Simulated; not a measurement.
IrPt:
```
CELL_PARAMETERS angstrom
      3.09670     0.00000     0.00000
      0.00000     3.09670     0.00000
      0.00000     0.00000     3.09670
ATOMIC_POSITIONS crystal
  Ir 0.00000 0.00000 0.00000
  Pt 0.50000 0.50000 0.50000
```

Relaxed with PBEsol. Special points in fractions of this cell's reciprocal vectors: Γ (0.000, 0.000, 0.000); X (0.000, 0.500, 0.000); M (0.500, 0.500, 0.000); R (0.500, 0.500, 0.500).

Q: List the band energies nearest the Fermi level at these points for DFT-PBEsol with spin–orbit coupling with PAW potentials.

A: In eV from the Fermi level; about four levels below and three above (degenerate sets whole), none deeper than 8.9 eV; points with the same levels are listed once.

```tsv
k	below	above
Γ	-0.81 -0.81 -0.81 -0.81	0.64 0.64 0.64 0.64
X	-1.13 -1.13 -0.12 -0.12	0.78 0.78 14.29 14.29
M	-0.35 -0.35 -0.34 -0.34 -0.06 -0.06	1.65 1.65 1.70 1.70
R	-0.86 -0.86 -0.86 -0.86	0.13 0.13 0.13 0.13
```

Space group Pm-3m (CsCl type). The start of the workflow was typed in or built on a structure type; neither database checked (COD, Materials Project) lists it. Whether it is the stable phase at ambient conditions was not checked. The cell was relaxed with PBEsol under the symmetry of its start. At this level the phase is mechanically unstable. The run is not spin-polarised. Its formation energy is positive at this level. The cell is hypothetical and is held in this structure by symmetry.

Potentials: the earlier of the program's two PAW sets. The files were generated under PBE; for other functionals the program regenerates the frozen cores, and for LDA and PBEsol the local potential too.
